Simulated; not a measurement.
Cs2Li3GaO4: Coordination and ⁷Li quadrupole coupling

Cell: a Materials Project structure (computed, not necessarily an observed phase), taken as it stands.

Space group Ibam (No. 72); a = 5.0912, b = 10.1284, c = 12.0180 Å.

```csv
site,Wyckoff,site symmetry,x,y,z
Cs,8j,..m,0.2386,0.3725,0.0000
Li5,8g,.2.,0.5000,0.2403,0.2500
Li8,4b,222,0.5000,0.0000,0.2500
Ga,4a,222,0.0000,0.0000,0.7500
O,16k,1,0.7678,0.8825,0.1758
```

One atom of each set is listed; the run and its k-mesh use a cell of 20 atoms with edges of 8.26, 8.26, 8.26 Å.

The numbers come from a DFT calculation (r2SCAN, plane waves and PAW, scalar-relativistic, 500 eV cutoff, Γ-centred 5×5×5 k-points, Fermi–Dirac smearing 0.02 eV).

Q(⁷Li) = -40.10 mb.

(1) Rank these Li sites by |C_Q|, smallest first.
A. Li5: 4 O at 2.05–2.07 Å
B. Li8: 4 O at 2.02 Å

## Answers

(1) B (0.104 MHz, η = 0.25), A (0.181 MHz, η = 0.17).

The largest force is 0.4 eV/Å, so the atoms aren't at the calculated equilibrium and relaxing them would move these values. With these PAW files V_zz is typically within 2 to 3 % of all-electron values, but misses above 10 % occur on Li.

Run time: the run behind this (20 atoms in its input) needed 2.8 min (wall time) on one thread of Arm Neoverse V1. The command was `dft run input.yaml --threads 1 --pin off --max-ram 2560MiB --backend cpu --events-out ev --progress --plain --runs-dir out`. The host was shared, so the time is rough. The program was a development build.
